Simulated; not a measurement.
From formation energies to a reaction energy: Cd4InO

These are results of an electronic-structure code, DFT PBE, scalar-relativistic, plane waves, PAW, not measurements. Settings: cutoff 420 eV, Γ-centred meshes spaced at most about 0.3 Å⁻¹, and about 0.25 Å⁻¹ or finer for metals (2π included), Gaussian smearing. No spin polarisation.

Energies over the elements count from the elements' standard structures at the same level (O₂ as a molecule), with no fitted energy shifts.

These are static total energies at zero pressure.

A trial structure of Cd4InO (reached from: MnFeSi4 type (P4/mmm); relaxed: space group P4/mmm (No. 123), a = 3.101 Å, c = 13.255 Å) has a formation energy of -0.134 eV/atom. At its composition the lowest mixture among the elements and 8 reference phases computed alike (others may be missing) consists of these:

```
       phase             source  ΔE_f (eV/atom)
  Cd (solid)            element          -0.006
  In (solid)            element          -0.002
In2O3 (Ia-3)  Materials Project          -1.556
```

The lowest database cells of Cd (-0.006) and In (-0.002) lie slightly below the reference, hence the non-zero entries.

Question: Write the balanced decomposition and find its energy per atom, per formula unit and per mole of formula units.

Answer: Balancing Cd, In and O gives 3 Cd4InO → 12 Cd + In + In2O3. The left side holds 18 atoms, and the products take 12/18 (Cd), 1/18 (In) and 5/18 (In2O3) of them. The mixture therefore lies at 12/18 × (-0.006) + 1/18 × (-0.002) + 5/18 × (-1.556) = -0.436 eV/atom. The reaction energy is -0.436 − (-0.134) = -0.302 eV/atom. Times 6 atoms that is -1.812 eV per Cd4InO, and times 96.485 it is -175 kJ per mole of Cd4InO. Decomposition is downhill, so the trial structure is unstable against this mixture.
